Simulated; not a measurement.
# Notes on YbC

```
Yb C
1.0
     0.00000    2.37805    2.37805
     2.37805    0.00000    2.37805
     2.37805    2.37805    0.00000
Yb C
1 1
Direct
  0.00000 0.00000 0.00000
  0.50000 0.50000 0.50000
```

Single point with r2SCAN, with U_eff = 6.09 eV on Yb f (all-electron-ortho-atomic projectors), no spin polarisation. Cutoff 500 eV, PAW datasets, 9×9×9 Γ-centred k mesh, fermi-dirac filling (width 0.1 eV).

Question: What do density and ELF say about some of the short contacts?

Answer: Yb–C at 2.38 Å: least valence density 0.41 e/Å³ and ELF 0.21 there. Both are smooth PAW fields, read partly inside the augmentation spheres.

Question: What happens at the Fermi level?

Answer: It is a metal, with about 2.4 states/eV a cell as the mean within 0.25 eV of the Fermi level, mostly C p (50 %), Yb d (24 %) and Yb f (22 %).

Question: What does the stress say?

Answer: The pressure is 22.8 GPa (compression positive), so with the atoms held at these fractions the cell would first expand.

Origin: a known structure type with other elements, at an estimated volume, so it need not be a known compound. Caveats: no spin polarisation, so a magnetic state may lie lower; atoms or cell far from equilibrium.

The run behind this (2 atoms in its input) needed 21 s (wall time) on one thread (processor not recorded). The program was a development build.
